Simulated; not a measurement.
# Calculated quadrupolar parameters for Bi4Te3 at a changed volume

The cell is an entry of the Crystallography Open Database (COD), relaxed with PBE at fixed cell and then changed (volume scaled by 0.98, ions relaxed).

Space group R-3m:H (No. 166); a = 4.4211, c = 41.6069 Å, γ = 120.00°.

| site | Wyckoff | site symmetry | x | y | z |
| --- | --- | --- | --- | --- | --- |
| Bi1 | 6c | 3m | 0.0000 | 0.0000 | 0.7144 |
| Bi3 | 6c | 3m | 0.0000 | 0.0000 | 0.1465 |
| Te5 | 3a | -3m | 0.0000 | 0.0000 | 0.0000 |
| Te6 | 6c | 3m | 0.0000 | 0.0000 | 0.4225 |

One atom of each set is listed; the run and its k-mesh use a cell of 7 atoms with edges of 14.10, 14.10, 14.10 Å.

The numbers come from a DFT calculation (PBE, plane waves and PAW, scalar-relativistic, 420 eV cutoff, Γ-centred 12×12×12 k-points, Fermi–Dirac smearing 0.05 eV).

C_Q = eQV_zz/h, which is 24.18 MHz for Q = 1 b and V_zz = 10²¹ V/m²; η = (V_xx − V_yy)/V_zz.

²⁰⁹Bi: I = 9/2, Q = -516.0 mb. Nuclear quadrupole moments: year-2017 set (Pyykkö).

(1) What field gradients does the calculation give at each kind of site?

## Answers

(1) 

```csv
site,atoms,first shell,"V_xx, V_yy, V_zz (10²¹ V/m²)",η,C_Q (MHz)
Bi1,2,6 Te at 3.08–3.24 Å,"-0.87, -0.87, 1.74",0.00,-21.7
Bi3,2,"3 Bi at 3.06 Å, 3 Te at 3.49 Å","-3.07, -3.07, 6.15",0.00,-76.7
Te5,1,6 Bi at 3.24 Å,"-3.67, -3.67, 7.34",0.00,–
Te6,2,6 Bi at 3.08–3.49 Å,"-0.13, -0.13, 0.26",0.00,–
```

An axis of threefold or higher order runs through Bi1, Bi3, Te5 and Te6, so V_zz lies along it and η is zero.

Te has no stable isotope with a ground-state quadrupole moment in the table, so no C_Q is given.

Spin–orbit coupling is left out, which by the program's warning shifts gradients at and beside heavy atoms such as Bi by some per cent, and by up to a factor of two. With a gap of 0.15 eV under a smearing of 0.05 eV the band edges are partly filled, so small gradients can hang on the smearing and the k-mesh.

The relaxation (3 steps) took 6.4 min of wall time (6.4 min of CPU time) and 2.3 GiB at its peak, on 1 thread of Intel Xeon Platinum 8259CL CPU @ 2.50GHz (Skylake/Cascade Lake) (x86_64; 16 cores open to the job, memory cap 3.0 GiB, no GPU), a shared host with a load of 0.5 a core.
